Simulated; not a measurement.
# Settings compared: SrFe₂O₄

Input:

```yaml
crystal:
  lattice:
    - [3.567043, 0.0, 0.0]
    - [-1.7835215, 3.08915218, 0.0]
    - [0.0, -2.05943143, 8.7363515]
  atoms:
    - { symbol: Sr, position: [0.0, 0.0, 0.0] }
    - { symbol: Fe, position: [0.21518, 0.43036, 0.64554] }
    - { symbol: Fe, position: [0.78482, 0.56964, 0.35446] }
    - { symbol: O, position: [0.1281, 0.2562, 0.3843] }
    - { symbol: O, position: [0.8719, 0.7438, 0.6157] }
    - { symbol: O, position: [0.2926, 0.5852, 0.8778] }
    - { symbol: O, position: [0.7074, 0.4148, 0.1222] }
  symmetry: { tolerance: 0.0003 }
kpoints:
  mp_grid: { grid: [6, 6, 6], shift: [0, 0, 0] }
magnetization:
  spin_polarized: false
scf:
  occupations: { method: fermi_dirac, width: 0.114 }
hamiltonian:
  pseudopotentials: { kind: paw }
  xc: r2scan
basis:
  ecutwfc: 500
output:
  forces: true
  stress: true
  eigenvalues: true
```

Run with:

```bash
dft run input.yaml --threads 1 --pin off --max-ram 2560MiB --backend cpu --events-out ev --progress --plain --runs-dir out
```

Origin of the cell: a known structure type with other elements, at an estimated volume, so it need not be a known compound.

Output of this run (shortened):

```
Warning: crystal.lattice misses the space group found at crystal.symmetry.tolerance 3.0e-4 in a digit that the deck types, which is why this is a warning: making the lattice exact moves one o […]
Pseudopotentials: kind: paw
Pseudopotential: Sr, paw, valence charge 10, recommended cutoff 500 eV (meta_gga), Sr.paw
Pseudopotential: Fe, paw, valence charge 16, recommended cutoff 500 eV (meta_gga), Fe.paw
Pseudopotential: O, paw, valence charge 6, recommended cutoff 500 eV (meta_gga), O.paw
Functional definition: r2SCAN
  exchange = r2scan_x(k0 = k0, k1 = k1, a1 = a1)
  correlation = r2scan_c
Crystal: 7 atoms, lattice volume = 96.267 Å³
Basis set: ecut = 500 eV, 2479 PW (Γ), exchange–correlation on 108×108×288 points (64 copies of the dense FFT grid, shifted against one another)
Bands: 40, of which v1, the nominal top of the filled ones, is band 33 counted from 1 (32 counted from 0)
[… 12 lines left out …]
Initial density: superposition of atomic densities (neutral atoms: chi_scale 0, normalization atom), corrected by the library's trained network
Functional: x = r2scan, c = r2scan; τ floored in thin density (d = 2e-4 eV/Å³)
SCF iter   1: F=—  HF=-14797.549199 eV  Δρ=4.28e-2  dr2=2.09e0  dr2_τ=3.74e-1
SCF iter   2: F=—  HF=-14797.752011 eV  Δρ=2.25e-2  dr2=1.71e-1  dr2_τ=2.15e-2
SCF iter   3: F=—  HF=-14797.770317 eV  Δρ=2.53e-2  dr2=3.93e-1  dr2_τ=8.70e-3
SCF iter   4: F=—  HF=-14797.726468 eV  Δρ=4.45e-3  dr2=5.45e-3  dr2_τ=4.06e-4
SCF iter   5: F=—  HF=-14797.728882 eV  Δρ=9.50e-4  dr2=6.11e-4  dr2_τ=3.19e-5
SCF iter   6: F=—  HF=-14797.728856 eV  Δρ=6.02e-4  dr2=4.57e-4  dr2_τ=6.40e-6
SCF iter   7: F=—  HF=-14797.728855 eV  Δρ=2.05e-4  dr2=4.70e-5  dr2_τ=1.81e-6
SCF iter   8: F=—  HF=-14797.728851 eV  Δρ=6.93e-5  dr2=4.50e-6  dr2_τ=5.67e-8
SCF iter   9: F=—  HF=-14797.728851 eV  Δρ=2.19e-5  dr2=7.51e-7  dr2_τ=2.81e-8
SCF iter  10: F=-14797.728851 eV  HF=-14797.728851 eV  Δρ=3.89e-6  dr2=2.29e-8  dr2_τ=5.29e-10
SCF 1 converged in 10 iterations: F = -14797.728851 eV  dr2 = 2.29e-8
SCF converged after 10 iterations
Free energy (F): -14797.728851 eV
Harris-Foulkes:  -14797.728851 eV  (|F-HF|=2.05e-8)
Internal energy: -14797.319231 eV  (E = F + TS)
E sigma→0 (E₀):  -14797.524041 eV
Entropy (-TS):   -0.409620 eV (-58.517 meV/atom)
Fermi energy:    7.519463 eV
--- Per-component energies (eV) ---
  E_band       = -905.252454
  E_kinetic    = 1627.161146
  E_local      = -8370.204420  (includes V_loc(G=0)·N_el)
  E_nonlocal   = 843.597376
  E_hartree    = 3340.077658
  E_xc         = -675.484296
  E_vxc        = -924.093998  (∫ρ·V_xc dr)
  E_paw        = -6106.918209  (= ΣΔE_a)
  E_vpaw       = -821.617443  (= ΣTr[D̂ρ^β])
  E_aug_tail   = 0.004393  (compensation charges beyond the density's cutoff)
  E_vtau       = 59.751911  (kinetic-family band-sum trace: ∫τ·v_τ [+ j·A + Jᵃ·Aᵃ] dr)
  E_ewald      = -5454.700129
  E_core_change = -0.852750  (= ΣΔE_core)
  E_smearing   = -0.409620  (= −TS)
  Σ components = -14797.728851   (vs F -14797.728851, Δ=0.00e0)
--- Forces (eV/Å), atoms counted from 1 ---
  atom   1  Sr     0.000000     0.000000     0.000000
  atom   2  Fe    -0.000000     0.000000     2.134877
  atom   3  Fe     0.000000    -0.000000    -2.134877
  atom   4  O     -0.000000     0.000000     1.062591
  atom   5  O     -0.000000    -0.000000    -1.062591
  atom   6  O     -0.000000    -0.000001    -5.183820
  atom   7  O      0.000000     0.000001     5.183820
  max |Σ_I F_I| component: 2.31e-17 eV/Å
--- Stress (GPa, compression-positive) ---
       -8.697995       0.000000       0.000000
       -0.000000      -8.697995      -0.000004
        0.000000      -0.000004     -27.865759
  P = ⅓ Tr σ = -15.0872 GPa (-150.872 kbar)
```

The same input was run again with these changes:

1. `kpoints.mp_grid.shift` [0, 0, 0] → [0.5, 0.5, 0.5]
2. `scf.occupations.width` 0.114 → default; `scf.occupations.method` fermi_dirac → tetrahedron_uncorrected
3. `scf.lower_state_search` default → light
4. `accuracy` default → low

```json
{"run": "base", "end": "converged", "SCF iterations": "10", "P (GPa)": "-15.09", "max force component (eV/Å)": "5.184", "moment (μB)": "–", "ΔE(σ→0) (meV/atom)": "0"}
{"run": "1", "end": "converged", "SCF iterations": "11", "P (GPa)": "-15.15", "max force component (eV/Å)": "5.179", "moment (μB)": "–", "ΔE(σ→0) (meV/atom)": "-1.38"}
{"run": "2", "end": "converged", "SCF iterations": "15", "P (GPa)": "-15.31", "max force component (eV/Å)": "5.252", "moment (μB)": "–", "ΔE(σ→0) (meV/atom)": "5.31"}
{"run": "3", "end": "converged", "SCF iterations": "10", "P (GPa)": "-15.09", "max force component (eV/Å)": "5.184", "moment (μB)": "–", "ΔE(σ→0) (meV/atom)": "0.00"}
{"run": "4", "end": "converged", "SCF iterations": "10", "P (GPa)": "-15.09", "max force component (eV/Å)": "5.184", "moment (μB)": "–", "ΔE(σ→0) (meV/atom)": "0.00"}
```

Energies are compared only where functional, datasets, charge and starting cell are the same.

Caveats of the base run: no spin polarisation, so a magnetic state may lie lower; the given cell is far from equilibrium, with atoms too close or a volume far off; the k mesh is coarse if the cell is a metal.

Run 1: the k mesh keeps only part of the crystal's symmetry.

Time of the base run: 17 s on 1 thread of Arm Neoverse V2, on a shared host, peak memory 0.64 GiB, from the program's own first density.
